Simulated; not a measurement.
Input file for the program:

Input:
```yaml
crystal:
  lattice:
    - [4.9407058141, 0.0, 0.0]
    - [0.0, 4.9906119334, 0.0]
    - [0.0, 0.0, 29.0]
  periodic: [true, true, false]
  atoms:
    - { symbol: Sn, position: [0.0, 0.0, 0.5] }
    - { symbol: Sn, position: [0.5, 0.5, 0.5] }
    - { symbol: C, position: [0.0943958175, 0.5943958175, 0.523687117] }
    - { symbol: C, position: [0.9056041825, 0.4056041825, 0.523687117] }
    - { symbol: C, position: [0.5943958175, 0.9056041825, 0.476312883] }
    - { symbol: C, position: [0.4056041825, 0.0943958175, 0.476312883] }
kpoints:
  mp_grid: { grid: [8, 8, 1] }
hamiltonian:
  xc: r2scan
  dispersion: d4
  pseudopotentials: { kind: paw }
scf:
  occupations: { method: gaussian, width: 0.005 }
relax:
  f_tol: 0.005
  max_steps: 150
output:
  eigenvalues: true
  stress: true
  write_potential: true
  volumetric_format: []
```

Output (shortened):

```
WARN output.stress: scf.convergence.dr2_threshold = 2.5e-8 eV (the default of a walk held to its f_tol) is looser than the 6e-10 eV advised for a printed …
Pseudopotential: Sn, paw, valence charge 14
Pseudopotential: C, paw, valence charge 4
Functional definition: r2SCAN
Crystal: 6 atoms, lattice volume = 715.057 Å³
Basis set: ecut = 500 eV, 18125 PW (Γ), exchange–correlation on 160×160×864 points (64 copies of the dense FFT grid, shifted against one another)
Bands: 28, of which v1, the nominal top of the filled ones, is band 22 counted from 1 (21 counted from 0)
Symmetry: 4 space group operations
Space group: P21212 (ITA 18), of the structure as read, at distance tolerance 8.9e-5 Å
k-points: 25 of 64
SCF iter   1: F=—  HF=-13077.043768 eV  |F-HF|=—  |Δ(HF+E_count)|=         —  Δρ=4.05e-3  dr2=9.60e-2  dr2_τ=5.01e-1  ethr=1.77e-3  ⟨swp⟩=14.2  Hψ=5252  notcnv=0
preconditioner: auto → Resta (q_TF=auto, 1.714 Å⁻¹)
SCF iter   2: F=—  HF=-13077.105439 eV  |F-HF|=—  |Δ(HF+E_count)|=   6.17e-2  Δρ=1.84e-3  dr2=1.52e-2  dr2_τ=1.32e-3  ethr=2.18e-4  ⟨swp⟩=4.3  Hψ=1731  notcnv=0  defer=49
SCF iter   3: F=—  HF=-13077.109189 eV  |F-HF|=—  |Δ(HF+E_count)|=   3.75e-3  Δρ=7.37e-4  dr2=2.52e-3  dr2_τ=1.52e-4  ethr=3.46e-5  ⟨swp⟩=3.7  Hψ=1314  notcnv=0  defer=49
SCF iter   4: F=—  HF=-13077.110443 eV  |F-HF|=—  |Δ(HF+E_count)|=   1.25e-3  Δρ=8.99e-5  dr2=4.41e-5  dr2_τ=3.83e-6  ethr=5.73e-6  ⟨swp⟩=4.8  Hψ=1656  notcnv=0  defer=49
SCF iter   5: F=—  HF=-13077.110461 eV  |F-HF|=—  |Δ(HF+E_count)|=   1.79e-5  Δρ=3.07e-5  dr2=5.05e-6  dr2_τ=1.41e-7  ethr=1.00e-7  ⟨swp⟩=3.2  Hψ=1616  notcnv=0  defer=49
SCF iter   6: F=-13077.110472 eV  HF=-13077.110471 eV  |F-HF|=3.89e-7  |Δ(HF+E_count)|=   1.02e-5  Δρ=6.44e-6  dr2=2.90e-7  dr2_τ=9.21e-9  ethr=1.42e-9  ⟨swp⟩=30.0  Hψ=8966  notcnv=0
SCF 1 converged in 6 iterations: F = -13077.110472 eV  dr2 = 2.90e-7
relax step   1: F+E_penalty+E_count = -13077.11047171 eV  Δ(F+E_penalty+E_count) = +0.000e0 eV  max|allowed force component| = 2.389e-1 eV/Å  Δτ_max = 0.0000 Å  (6 SCF iters, dr2 threshold 6.25e-7 eV, accepted)
Crystal: 6 atoms, lattice volume = 715.057 Å³
iter 1 solved again at ethr=1.64e-5 eV; its pass at ethr=3.10e-3 eV (dr2=7.21e-3 eV) is discarded
SCF iter   1: F=—  HF=-13077.109590 eV  |F-HF|=—  |Δ(HF+E_count)|=         —  Δρ=1.11e-3  dr2=7.38e-3  dr2_τ=1.13e-2  ethr=1.64e-5  ⟨swp⟩=3.3  Hψ=2716  notcnv=0  defer=49
preconditioner: auto → Resta (q_TF=auto, 1.714 Å⁻¹)
SCF iter   2: F=—  HF=-13077.113898 eV  |F-HF|=—  |Δ(HF+E_count)|=   4.31e-3  Δρ=4.39e-4  dr2=6.03e-4  dr2_τ=1.84e-5  ethr=1.64e-5  ⟨swp⟩=3.1  Hψ=1173  notcnv=0  defer=49
SCF iter   3: F=—  HF=-13077.114034 eV  |F-HF|=—  |Δ(HF+E_count)|=   1.36e-4  Δρ=1.28e-4  dr2=3.95e-5  dr2_τ=2.29e-6  ethr=1.37e-6  ⟨swp⟩=3.4  Hψ=1443  notcnv=0  defer=49
SCF iter   4: F=—  HF=-13077.114073 eV  |F-HF|=—  |Δ(HF+E_count)|=   3.81e-5  Δρ=3.62e-5  dr2=5.37e-6  dr2_τ=4.26e-7  ethr=8.11e-9  ⟨swp⟩=29.4  Hψ=10017  notcnv=0
SCF iter   5: F=-13077.114074 eV  HF=-13077.114074 eV  |F-HF|=1.10e-7  |Δ(HF+E_count)|=   1.53e-6  Δρ=8.93e-6  dr2=4.48e-7  dr2_τ=4.65e-8  ethr=8.11e-9  ⟨swp⟩=18.3  Hψ=7955  notcnv=0
SCF 2 converged in 5 iterations: F = -13077.114074 eV  dr2 = 4.48e-7
  Residual-converged pass: ⟨swp⟩=1.0  Hψ=800  notcnv=0  max |occ|·‖R‖ = 7.0e-9 eV (tolerance 1.0e-8 eV)  dr2=4.48e-7  dr2_τ=4.65e-8  dr2_onsite=2.18e-8  max |Δocc| = 0.0e0
relax step   2: F+E_penalty+E_count = -13077.11407392 eV  Δ(F+E_penalty+E_count) = -3.602e-3 eV  max|allowed force component| = 8.389e-2 eV/Å  Δτ_max = 0.0168 Å  (5 SCF iters, dr2 threshold 3.57e-6 eV, accepted)
Crystal: 6 atoms, lattice volume = 715.057 Å³
SCF iter   1: F=—  HF=-13077.114252 eV  |F-HF|=—  |Δ(HF+E_count)|=         —  Δρ=2.74e-4  dr2=4.59e-4  dr2_τ=6.92e-4  ethr=9.72e-6  ⟨swp⟩=4.2  Hψ=1679  notcnv=0  defer=49
preconditioner: auto → Resta (q_TF=auto, 1.714 Å⁻¹)
SCF iter   2: F=—  HF=-13077.114564 eV  |F-HF|=—  |Δ(HF+E_count)|=   3.13e-4  Δρ=1.06e-4  dr2=3.98e-5  dr2_τ=1.87e-6  ethr=1.04e-6  ⟨swp⟩=3.1  Hψ=1575  notcnv=0  defer=49
SCF iter   3: F=—  HF=-13077.114574 eV  |F-HF|=—  |Δ(HF+E_count)|=   9.92e-6  Δρ=3.60e-5  dr2=3.69e-6  dr2_τ=4.56e-7  ethr=9.05e-8  ⟨swp⟩=3.0  Hψ=1424  notcnv=0  defer=49
SCF iter   4: F=—  HF=-13077.114576 eV  |F-HF|=—  |Δ(HF+E_count)|=   1.77e-6  Δρ=1.18e-5  dr2=4.74e-7  dr2_τ=5.64e-8  ethr=1.00e-9  ⟨swp⟩=25.1  Hψ=8362  notcnv=0
SCF iter   5: F=-13077.114576 eV  HF=-13077.114576 eV  |F-HF|=1.51e-8  |Δ(HF+E_count)|=   2.10e-7  Δρ=2.49e-6  dr2=2.07e-8  dr2_τ=1.40e-9  ethr=1.00e-9  ⟨swp⟩=15.4  Hψ=6101  notcnv=0
SCF 3 converged in 5 iterations: F = -13077.114576 eV  dr2 = 2.07e-8
relax step   3: F+E_penalty+E_count = -13077.11457616 eV  Δ(F+E_penalty+E_count) = -5.022e-4 eV  max|allowed force component| = 1.376e-2 eV/Å  Δτ_max = 0.0039 Å  (5 SCF iters, dr2 threshold 4.40e-7 eV, accepted)
Crystal: 6 atoms, lattice volume = 715.057 Å³
SCF iter   1: F=—  HF=-13077.114565 eV  |F-HF|=—  |Δ(HF+E_count)|=         —  Δρ=4.96e-5  dr2=1.43e-5  dr2_τ=2.41e-5  ethr=3.49e-7  ⟨swp⟩=2.7  Hψ=1557  notcnv=0  defer=49
preconditioner: auto → Resta (q_TF=auto, 1.714 Å⁻¹)
SCF iter   2: F=—  HF=-13077.114589 eV  |F-HF|=—  |Δ(HF+E_count)|=   2.40e-5  Δρ=1.98e-5  dr2=1.45e-6  dr2_τ=7.22e-8  ethr=3.26e-8  ⟨swp⟩=3.1  Hψ=1426  notcnv=0  defer=49
SCF iter   3: F=—  HF=-13077.114589 eV  |F-HF|=—  |Δ(HF+E_count)|=   1.48e-7  Δρ=7.28e-6  dr2=1.55e-7  dr2_τ=1.55e-8  ethr=3.31e-9  ⟨swp⟩=2.9  Hψ=1356  notcnv=0  defer=49
SCF iter   4: F=-13077.114589 eV  HF=-13077.114589 eV  |F-HF|=2.47e-9  |Δ(HF+E_count)|=   8.37e-8  Δρ=2.16e-6  dr2=1.82e-8  dr2_τ=2.21e-9  ethr=5.68e-11  ⟨swp⟩=20.4  Hψ=7149  notcnv=0
SCF 4 converged in 4 iterations: F = -13077.114589 eV  dr2 = 1.82e-8
relax step   4: F+E_penalty+E_count = -13077.11458884 eV  Δ(F+E_penalty+E_count) = -1.267e-5 eV  max|allowed force component| = 1.266e-4 eV/Å  Δτ_max = 0.0007 Å  (4 SCF iters, accepted)
Crystal: 6 atoms, lattice volume = 715.057 Å³
iter 1 solved again at ethr=4.16e-11 eV; its pass at ethr=3.10e-3 eV (dr2=1.83e-8 eV) is discarded
SCF iter   1: F=—  HF=-13077.114589 eV  |F-HF|=—  |Δ(HF+E_count)|=         —  Δρ=2.16e-6  dr2=1.82e-8  dr2_τ=2.21e-9  ethr=4.16e-11  ⟨swp⟩=1.0  Hψ=3235  notcnv=0
preconditioner: auto → Resta (q_TF=auto, 1.714 Å⁻¹)
SCF iter   2: F=-13077.114589 eV  HF=-13077.114589 eV  |F-HF|=2.98e-9  |Δ(HF+E_count)|=   4.47e-9  Δρ=1.06e-6  dr2=3.05e-9  dr2_τ=3.35e-10  ethr=4.14e-11  ⟨swp⟩=14.0  Hψ=6164  notcnv=0
SCF 5 converged in 2 iterations: F = -13077.114589 eV  dr2 = 3.05e-9
WARN: The input density's exchange-correlation potential varies sharply where the density is thin …
the relaxation is at rest under the 4 symmetry operations that the run kept from its start: a minimum is not shown …
SCF converged after 2 iterations
Stability not checked: this state was not tested for a lower state beside it, because too few of the mixer's solves of this state at the end of the SCF gave a …
Free energy (F): -13077.114589 eV
Harris-Foulkes:  -13077.114589 eV  (|F-HF|=2.98e-9)
Internal energy: -13077.114589 eV  (E = F + TS)
E sigma→0 (E₀):  -13077.114589 eV
Fermi energy:    -3.769342 eV
--- Per-component energies (eV) ---
  E_band       = -798.749820
  E_kinetic    = 723.017426
  E_local      = -48364.373725  (includes V_loc(G=0)·N_el)
  E_nonlocal   = 44.356713
  E_hartree    = 23998.908574
  E_xc         = -931.878760
  E_vxc        = -462.055710  (∫ρ·V_xc dr)
  E_paw        = -8728.538406  (= ΣΔE_a)
  E_vpaw       = -765.146754  (= ΣTr[D̂ρ^β])
  E_aug_tail   = 0.000015  (compensation charges beyond the density's cutoff)
  E_vtau       = 27.634769  (kinetic-family band-sum trace: ∫τ·v_τ [+ j·A + Jᵃ·Aᵃ] dr)
  E_ewald      = 20180.286394
  E_disp       = -0.264364  (pairwise vdW)
  E_core_change = 1.371545  (= ΣΔE_core)
  E_smearing   =  0.000000  (= −TS)
  E_closure    =  0.000000  (closes the sum)
  Σ components = -13077.114589   (vs F -13077.114589, Δ=0.00e0)
  [band-id]    e_kinetic+e_local+e_nonlocal+2·e_hartree+e_vxc+e_vpaw+e_augmentation_tail+e_vtau = -798.750119   (vs E_band -798.749820, Δ=-2.98e-4)
--- Forces (eV/Å), atoms counted from 1 ---
  atom   1  Sn     0.00000000     0.00000000     0.00007956
  atom   2  Sn     0.00000000     0.00000000    -0.00007956
  atom   3  C      0.00002418    -0.00002728     0.00006937
  atom   4  C     -0.00002418     0.00002728     0.00006937
  atom   5  C      0.00002418     0.00002728    -0.00006937
  atom   6  C     -0.00002418    -0.00002728    -0.00006937
  max |Σ_I F_I| component: 1.18e-16 eV/Å
--- 2D stress c σ (N/m, compression-positive) ---
        0.972589       0.000000       0.000000
        0.000000       0.146613       0.000000
        0.000000       0.000000       0.000000
  P = ½ c Tr σ = 0.5596 N/m
--- Band table (eV; the first three rows and the last of 25) ---
  k-point 0: bands = ["-26.7354", "-26.5918", "-26.5147", "-26.5075", "-26.4875", "-26.4817", "-26.4703", "-26.4658", "-26.4620", "-26.3137", "-20.5300", "-19.0498", "-12.9405", "-12.8945", "-12.4561", "-11.0073", "-9.3185", "-9.3069", "-9.1305", "-7.4067", …
  k-point 1: bands = ["-26.7246", "-26.5864", "-26.5135", "-26.5092", "-26.4857", "-26.4810", "-26.4720", "-26.4695", "-26.4634", "-26.3208", "-20.4818", "-19.1080", "-13.2433", "-13.0319", "-12.3829", "-10.6224", "-9.3531", "-9.1476", "-9.0285", "-7.4227", …
  k-point 2: bands = ["-26.6944", "-26.5724", "-26.5209", "-26.5100", "-26.4904", "-26.4807", "-26.4767", "-26.4681", "-26.4611", "-26.3407", "-20.3401", "-19.2775", "-13.6793", "-13.3539", "-12.1553", "-10.4385", "-8.9982", "-8.7710", "-8.6703", "-7.5271", …
  k-point 24: bands = ["-26.6032", "-26.6032", "-26.5281", "-26.5281", "-26.5098", "-26.5098", "-26.4591", "-26.4591", "-26.3794", "-26.3794", "-19.7148", "-19.7148", "-14.9435", "-14.9435", "-9.8504", "-9.8504", "-9.4359", "-9.4359", "-7.4257", "-7.4257", …
  ° read free of the cell's end (the report's vacuum.weakly_bound_levels)
--- Relaxed structure (4 steps of the walk, 4 accepted, 0 SCFs on fresh bases) ---
  F+E_penalty+E_count = -13077.11458884 eV   max|allowed force component| = 1.266e-4 eV/Å
  cell:  # Å, volume = 715.0572 Å³
    - [4.9407058141, 0.0, 0.0]
    - [0.0, 4.9906119334, 0.0]
    - [0.0, 0.0, 29.0]
  atoms:
    - { symbol: Sn, position: [-1.328666961081592e-19, 0.0, 0.500452680343238] }
    - { symbol: Sn, position: [0.49999999999999994, 0.5, 0.49954731965676197] }
    - { symbol: C, position: [0.09507991540576408, 0.5946440390144802, 0.5241125085853491] }
    - { symbol: C, position: [0.9049200845942358, 0.40535596098551996, 0.5241125085853491] }
    - { symbol: C, position: [0.5950799154057641, 0.9053559609855201, 0.4758874914146509] }
    - { symbol: C, position: [0.4049200845942359, 0.09464403901448017, 0.4758874914146509] }
```

Cost: about 11 core-minutes (a rough figure) on shared cores.

This run is a variant of the relaxed cell: strain -1 % along x, +0 % along y, atoms relaxed.

The layer was typed in or built on a layer type; whether it exists free-standing was not checked. The strained cell keeps its size and symmetry.

Potentials: the later of the program's two PAW sets.

The program is a plane-wave DFT code.
